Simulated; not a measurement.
Input:

Input:
```yaml
crystal:
  lattice:
    - [-1.8806748705, 1.8806748705, 4.3659879293]
    - [1.8806748705, -1.8806748705, 4.3659879293]
    - [1.8806748705, 1.8806748705, -4.3659879293]
  atoms:
    - { symbol: Ti, position: [0.0, 0.0, 0.0] }
    - { symbol: Ga, position: [0.75, 0.25, 0.5] }
    - { symbol: Ga, position: [0.25, 0.75, 0.5] }
    - { symbol: Ga, position: [0.5, 0.5, 0.0] }
kpoints:
  mp_grid: { grid: [15, 15, 15] }
  band_path:
    path:
      - [[0.0, 0.0, 0.0], [0.0, 0.0, 0.5], [0.25, 0.25, 0.25], [0.0, 0.5, 0.0], [0.0, 0.0, 0.0], [0.5, 0.5, -0.5], [0.296387652, 0.703612348, -0.296387652]]  # Γ-X-P-N-Γ-M-S
      - [[-0.296387652, 0.296387652, 0.296387652], [0.0, 0.0, 0.0]]  # S_0-Γ
      - [[0.0, 0.0, 0.5], [-0.092775304, 0.092775304, 0.5]]  # X-R
      - [[0.5, 0.5, -0.092775304], [0.5, 0.5, -0.5]]  # G-M
    npoints: 12
hamiltonian:
  xc: r2scan
  pseudopotentials: { kind: paw }
scf:
  n_extra_bands: 8
  convergence: { dr2_threshold: 0.0000000001 }
  occupations: { method: gaussian, width: 0.1 }
checkpoint: { write: metal.run }
output:
  forces: true
  stress: true
  eigenvalues: true
  cutoff_correction: 700 eV
  dos:
    e_range: [-15.0, 12.0]
    de: 0.05
    nscf_kmesh: { grid: [23, 23, 23] }
    projected: { site_lists: { cell: [Ga, Ti] } }
```

Output (shortened):

```
Pseudopotential: Ti, paw, valence charge 12
Pseudopotential: Ga, paw, valence charge 13
Functional definition: r2SCAN
Crystal: 4 atoms, lattice volume = 61.769 Å³
Basis set: ecut = 500 eV, 1603 PW (Γ), exchange–correlation on 160×160×160 points (64 copies of the dense FFT grid, shifted against one another)
Bands: 34, of which v1, the nominal top of the filled ones, is band 26 counted from 1 (25 counted from 0)
Symmetry: 16 space group operations
Space group: I4/mmm (ITA 139), of the structure as read, at distance tolerance 4.0e-5 Å
k-points: 288 of 3375
SCF iter   1: F=—  HF=-13876.770190 eV  |F-HF|=—  |Δ(HF+E_count)|=         —  Δρ=1.95e-2  dr2=3.13e-1  dr2_τ=1.71e-2  ethr=1.77e-3  ⟨swp⟩=5.5  Hψ=41025  notcnv=0  defer=9
preconditioner: auto → Kerker (q_TF=auto, 2.643 Å⁻¹)
SCF iter   2: F=—  HF=-13876.784729 eV  |F-HF|=—  |Δ(HF+E_count)|=   1.45e-2  Δρ=5.61e-3  dr2=1.30e-2  dr2_τ=6.08e-3  ethr=6.13e-4  ⟨swp⟩=2.8  Hψ=21011  notcnv=0  defer=740
SCF iter   3: F=—  HF=-13876.784655 eV  |F-HF|=—  |Δ(HF+E_count)|=   7.38e-5  Δρ=3.36e-3  dr2=3.12e-3  dr2_τ=1.43e-4  ethr=2.55e-5  ⟨swp⟩=2.0  Hψ=17760  notcnv=0  defer=740
SCF iter   4: F=—  HF=-13876.785495 eV  |F-HF|=—  |Δ(HF+E_count)|=   8.40e-4  Δρ=4.89e-4  dr2=8.89e-5  dr2_τ=5.93e-6  ethr=6.11e-6  ⟨swp⟩=2.0  Hψ=17551  notcnv=0  defer=740
SCF iter   5: F=—  HF=-13876.785530 eV  |F-HF|=—  |Δ(HF+E_count)|=   3.53e-5  Δρ=2.34e-4  dr2=3.17e-5  dr2_τ=1.12e-6  ethr=1.74e-7  ⟨swp⟩=2.0  Hψ=15222  notcnv=0  defer=740
SCF iter   6: F=—  HF=-13876.785547 eV  |F-HF|=—  |Δ(HF+E_count)|=   1.67e-5  Δρ=1.15e-4  dr2=8.97e-6  dr2_τ=1.77e-7  ethr=6.21e-8  ⟨swp⟩=2.0  Hψ=15181  notcnv=0  defer=740
SCF iter   7: F=—  HF=-13876.785551 eV  |F-HF|=—  |Δ(HF+E_count)|=   4.51e-6  Δρ=2.34e-5  dr2=4.32e-7  dr2_τ=9.78e-9  ethr=1.76e-8  ⟨swp⟩=2.7  Hψ=15919  notcnv=0  defer=740
SCF iter   8: F=—  HF=-13876.785553 eV  |F-HF|=—  |Δ(HF+E_count)|=   1.55e-6  Δρ=1.43e-5  dr2=1.40e-7  dr2_τ=1.82e-9  ethr=8.47e-10  ⟨swp⟩=2.0  Hψ=15255  notcnv=0  defer=740
SCF iter  12: F=-13876.785553 eV  HF=-13876.785553 eV  |F-HF|=1.46e-11  |Δ(HF+E_count)|=  2.00e-11  Δρ=1.79e-7  dr2=3.18e-11  dr2_τ=8.83e-13  ethr=1.00e-12  ⟨swp⟩=8.1  Hψ=42224  notcnv=0
SCF 1 converged in 12 iterations: F = -13876.785553 eV  dr2 = 3.18e-11
NSCF: frozen V_eff on 112 k-points
NSCF: frozen V_eff on 936 k-points
SCF converged after 12 iterations
Free energy (F): -13876.785553 eV
Harris-Foulkes:  -13876.785553 eV  (|F-HF|=1.46e-11)
Internal energy: -13876.779299 eV  (E = F + TS)
E sigma→0 (E₀):  -13876.782426 eV
Entropy (-TS):   -0.006254 eV (-1.564 meV/atom)
Estimated correction to a cutoff of 700 eV: -0.005560 eV
Fermi energy:    13.002661 eV
--- Per-component energies (eV) ---
  E_band       = -172.295121
  E_kinetic    = 621.730754
  E_local      = -5674.444570  (includes V_loc(G=0)·N_el)
  E_nonlocal   = 1283.914554
  E_hartree    = 2669.566981
  E_xc         = -283.372884
  E_vxc        = -316.873697  (∫ρ·V_xc dr)
  E_paw        = -7062.688417  (= ΣΔE_a)
  E_vpaw       = -1444.985271  (= ΣTr[D̂ρ^β])
  E_aug_tail   = -0.000025  (compensation charges beyond the density's cutoff)
  E_vtau       = 19.229129  (kinetic-family band-sum trace: ∫τ·v_τ [+ j·A + Jᵃ·Aᵃ] dr)
  E_ewald      = -5429.273026
  E_core_change = -2.212667  (= ΣΔE_core)
  E_smearing   = -0.006254  (= −TS)
  E_closure    =  0.000000  (closes the sum)
  Σ components = -13876.785553   (vs F -13876.785553, Δ=0.00e0)
  [band-id]    e_kinetic+e_local+e_nonlocal+2·e_hartree+e_vxc+e_vpaw+e_augmentation_tail+e_vtau = -172.295164   (vs E_band -172.295121, Δ=-4.35e-5)
--- Forces (eV/Å), atoms counted from 1 ---
  atom   1  Ti     0.00000000     0.00000000     0.00000000
  atom   2  Ga     0.00000000     0.00000000     0.00000000
  atom   3  Ga     0.00000000     0.00000000     0.00000000
  atom   4  Ga     0.00000000     0.00000000     0.00000000
  max |Σ_I F_I| component: 5.20e-17 eV/Å
--- Stress (GPa, compression-positive) ---
       -0.003318       0.000000       0.000000
        0.000000      -0.003318       0.000000
        0.000000       0.000000      -0.003191
  P = ⅓ Tr σ = -0.0033 GPa (-0.033 kbar)
--- Band table (eV; the first three rows and the last of 288) ---
  k-point 0: bands = ["-46.1712", "-21.4216", "-21.4216", "-21.3537", "-2.6140", "-2.4782", "-2.4392", "-2.2920", "-2.2920", "-2.2475", "-2.2475", "-2.1877", "-2.1720", "-2.1720", "-2.0371", "-2.0073", "-2.0073", "-1.9847", "-1.8199", "0.9718", "8.8505", …
  k-point 1: bands = ["-46.1710", "-21.4234", "-21.4229", "-21.3535", "-2.6003", "-2.4660", "-2.4287", "-2.2993", "-2.2837", "-2.2493", "-2.2480", "-2.1814", "-2.1685", "-2.1674", "-2.0449", "-2.0187", "-2.0054", "-1.9922", "-1.8382", "1.0748", "8.9227", …
  k-point 2: bands = ["-46.1706", "-21.4281", "-21.4265", "-21.3528", "-2.5667", "-2.4317", "-2.3969", "-2.3162", "-2.2611", "-2.2547", "-2.2500", "-2.1627", "-2.1606", "-2.1567", "-2.0640", "-2.0499", "-2.0134", "-2.0120", "-1.8808", "1.3838", "9.1153", …
  k-point 287: bands = ["-46.1710", "-21.4232", "-21.4216", "-21.3568", "-2.5935", "-2.5379", "-2.4525", "-2.4523", "-2.3634", "-2.3006", "-2.1851", "-2.1651", "-2.0737", "-2.0719", "-2.0170", "-2.0098", "-1.9881", "-1.9382", "-1.8302", "2.6397", "3.8967", …
```

Cost: roughly 5 core-minutes on shared cores.

The workflow started from a Materials Project entry (that database holds measured and hypothetical structures alike); the Crystallography Open Database files this formula in space group No. 139, but the cells were not matched. Whether it is the stable phase at ambient conditions was not checked. The r²SCAN relaxation kept the symmetry of its start; its stability against distortions is not shown here. The run is not spin-polarised. Scalar-relativistic: spin–orbit coupling is off unless named, which matters more the heavier the elements.

Potentials: the later of the program's two PAW sets.

The program is a plane-wave DFT code.
